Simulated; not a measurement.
## Tl2S3: balancing the decomposition

Level of theory: DFT PBE, scalar-relativistic, plane waves, PAW. All cells share a 420 eV cutoff and Γ-centred k meshes spaced at most about 0.3 Å⁻¹ (about 0.25 or finer for metals, 2π included). No spin polarisation.

Energies over the elements count from the elements' standard structures at the same level, with no fitted energy shifts.

Temperature and zero-point effects are left out. Weakly bound directions are ill-defined at this level, which has no dispersion term (Tl2S R3). These runs have no spin–orbit coupling, which can matter for Tl. The reference form of S is held partly by dispersion forces, which this level lacks.

A trial structure of Tl2S3 (reached from: random cell; relaxed: space group P4/mmm (No. 123), a = 5.955 Å, c = 4.443 Å) has a formation energy of 0.263 eV/atom. It holds S–S pairs (shortest 2.02 Å). At its composition the lowest mixture among the elements and 4 reference phases computed alike (others may be missing) consists of these:

| phase | source | ΔE_f (eV/atom) |
| --- | --- | --- |
| S (solid) | element | -0.001 |
| Tl2S (R3) | Materials Project | -0.353 |

The lowest database cell of S (-0.001) lies slightly below the reference, hence the non-zero entry.

Task: Write the balanced decomposition and find its energy per atom, per formula unit and per mole of formula units.

Result: Balancing Tl and S gives Tl2S3 → 2 S + Tl2S. The left side holds 5 atoms, and the products take 2/5 (S) and 3/5 (Tl2S) of them. The mixture therefore lies at 2/5 × (-0.001) + 3/5 × (-0.353) = -0.212 eV/atom. The reaction energy is -0.212 − (0.263) = -0.475 eV/atom. Times 5 atoms that is -2.375 eV per Tl2S3, and times 96.485 it is -229 kJ per mole of Tl2S3. Decomposition is downhill, so the trial structure is unstable against this mixture.
